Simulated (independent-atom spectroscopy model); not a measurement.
Model calculation of the specular X-ray reflectivity by Parratt recursion with Névot-Croce roughness and Henke factors; no beam divergence or background; θ is the grazing angle of incidence, not 2θ. Photon energy 8047.8 eV (λ = 1.5406 Å).

Task: A film of MgO lies on GaAs (density 5.32 g/cm³, roughness 0.57 nm). What thickness, density and surface roughness give this curve?

```tsv
θ (°)	log₁₀ R
0.1	0.00
0.15	-0.01
0.2	-0.01
0.25	-0.02
0.3	-0.12
0.35	-1.85
0.4	-2.81
0.45	-2.32
0.5	-2.20
0.55	-2.23
0.6	-2.34
0.65	-2.51
0.7	-2.73
0.75	-3.02
0.8	-3.38
0.85	-3.83
0.9	-4.18
0.95	-4.11
1	-3.93
1.05	-3.83
1.1	-3.81
1.15	-3.86
1.2	-3.96
1.25	-4.13
1.3	-4.36
1.35	-4.68
1.4	-5.08
1.45	-5.44
1.5	-5.42
1.55	-5.21
1.6	-5.07
1.65	-5.02
1.7	-5.04
1.75	-5.13
1.8	-5.27
1.85	-5.48
1.9	-5.77
1.95	-6.15
2	-6.59
2.05	-6.72
```

Result: The curve was made with thickness 7.71 nm, density 3.13 g/cm³ and roughness 0.6 nm. In a fit the fringe spacing fixes the thickness, the fringe contrast the density (the film is lighter than the substrate, whose critical angle can dominate), and the decay at high angle the roughness. Three successive clear minima on this grid, from 0.4° to 1.45°, give λ/(2Δsin θ) ≈ 8.4 nm without a refraction correction.
